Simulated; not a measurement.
TiTe$_{2}$:
```xyz
3
Lattice="1.8758 1.0830 7.4149 -1.8758 1.0830 7.4149 0.0000 -2.1660 7.4149" Properties=species:S:1:pos:R:3 pbc="T T T"
Ti     0.0000     0.0000     0.0000
Te     0.0000     0.0000     5.6711
Te     0.0000     0.0000    16.5735
```

Relaxed with PBE. Special points in fractions of this cell's reciprocal vectors: Γ (0.000, 0.000, 0.000); T (0.500, 0.500, 0.500); H2 (0.819, 0.181, 0.500); H0 (0.500, -0.181, 0.181); L (0.500, 0.000, 0.000); S0 (0.340, -0.340, 0.000); S2 (0.660, 0.000, 0.340); F (0.500, 0.000, 0.500).

Problem. List the band energies nearest the Fermi level at these points for DFT-PBE with PAW potentials.

Solution. In eV from the Fermi level; about four levels below and three above (degenerate sets whole), none deeper than 8.9 eV; points with the same levels are listed once.

| k | below | above |
|---|---|---|
| Γ | -4.63 -1.47 -1.47 -0.57 | 0.33 0.43 0.43 |
| T | -3.86 -2.16 -1.45 -1.45 | 0.44 0.44 0.74 |
| H2 | -3.45 -2.75 -1.93 -1.89 | 1.06 1.12 1.28 |
| L | -1.83 -1.77 -0.60 -0.08 | 1.20 1.55 2.75 |
| S0 | -3.57 -2.76 -1.95 -1.90 | 1.06 1.14 1.26 |
| F | -1.76 -1.72 -0.72 -0.19 | 1.20 1.51 3.11 |

Space group R-3m. The cell is a constructed one: a structure type filled with these elements; neither database checked (COD, Materials Project) lists it. COD files the formula under space group No. 164, so this cell is another polymorph or a model. Whether it is the stable phase at ambient conditions was not checked. Symmetry was held in the PBE relaxation; whether a distortion lowers the energy is not shown. No spin polarisation was allowed. A crystal of weakly bound layers computed without a dispersion correction: the cell and the soft elastic constants depend strongly on that. Spin–orbit coupling is left out wherever it is not named.

Potentials: the later of the program's two PAW sets.
